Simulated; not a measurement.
An acoustic mirror alternates quarter-wave layers of high and low impedance; the larger the ratio, the fewer layers.

The yardstick is bcc W. Each row is paired with the reference. Frequency 3.5 GHz, 4 pairs, polycrystalline averages.

Where the numbers come from: density: PBE, relaxed cell; longitudinal speed: PBE, elastic tensor, Hill average.

Started from generated or typed cells, with no claim that the phase is known: BBi (zinc blende); 6H-ZnO. Runs started from generated or typed cells of the structure named: CdSiP2; GaAs; GaP; bcc W. Not checked to be the ambient phase: 6H-ZnS. Of the phases: C49 TiSi2 is the metastable form in films. Spin–orbit coupling is left out unless named.

The figures follow from the printed values by these rules: Z = ρ v_l; layer = v_l/4f; ratio = larger Z over smaller Z; isolation ≈ 20 × 4 × log₁₀(ratio), up to a constant set by the substrate.

```tsv
crystal	density (g/cm³)	v_l (km/s)	impedance (MRayl)	quarter wave (nm)	impedance ratio	isolation (dB)
BBi (zinc blende)	8.67	4.23	36.67	302	2.652	34
AuCu3 (Cu3Au type)	11.91	4.14	49.31	296	1.972	24
6H-ZnS	4.01	5.32	21.33	380	4.559	53
CdSiP2 (chalcopyrite)	3.88	5.72	22.19	409	4.383	51
GaAs (zinc blende)	5.07	4.77	24.18	341	4.022	48
GaP (zinc blende)	4.01	6.02	24.14	430	4.029	48
bcc W, reference	18.92	5.14	97.25	367	1.000	0
MoP (P-6m2)	7.25	7.42	53.80	530	1.808	21
6H-ZnO	5.49	5.79	31.79	414	3.059	39
TiSi2 (Cmcm)	4.01	8.21	18.11	586	5.370	58
```

Q: In one row the value of «impedance (MRayl)» was worked out wrongly and carried along the row. Which row, and what follows once it is corrected?

A: The row of TiSi2 shows 18.11. From its own inputs, Z = 4.01 × 8.21 = 32.92 MRayl. Carried on: impedance ratio: larger of 32.92/97.25 and its inverse = 2.954; isolation: 20 × 4 × log₁₀(2.954) = 38 dB. The other rows agree with the rules.

With the correction: By impedance ratio (highest first): 6H-ZnS (4.559 ± 0.29) ≈ CdSiP2 (4.383 ± 0.28) ≈ GaP (4.029 ± 0.26) ≈ GaAs (4.022 ± 0.26), 6H-ZnO (3.059 ± 0.20) ≈ TiSi2 (2.954 ± 0.19), BBi (zinc blende) (2.652 ± 0.17), AuCu3 (1.972 ± 0.13) ≈ MoP (1.808 ± 0.12). The ± follows from allowances picked for this note (density 4 %, longitudinal speed 5 %), carried to first order and added in quadrature, each row's own inputs moving alone; ≈ joins neighbours closer than their two ± added in quadrature.

Sputtered films are textured or amorphous and softer than these crystals; shear waves need a mirror of their own. Where several phases of a formula are at hand, those over 0.1 eV/atom above the lowest were not drawn (by r²SCAN where it compared them, else by the largest value; a layered or molecular lowest phase counts only with a dispersion term); other phases could lie lower still. Rows are a sample by related chemistry or structure, familiar materials first, kept where one row at least reaches a ratio of 2.5. Limits of the draw: impedance over 8 MRayl; for moduli and speeds, an anisotropy index under 2.5, no layered crystals; no unfamiliar magnets, and cubic perovskites only if shown or known to be stable. As a rule kept out of such tables: 4f compounds, open-shell compounds run without a Hubbard term, cells found unstable in the tests at hand, cells close to a higher symmetry, and runs set to a pressure or over 12 % in volume from the crystal's fullest run.
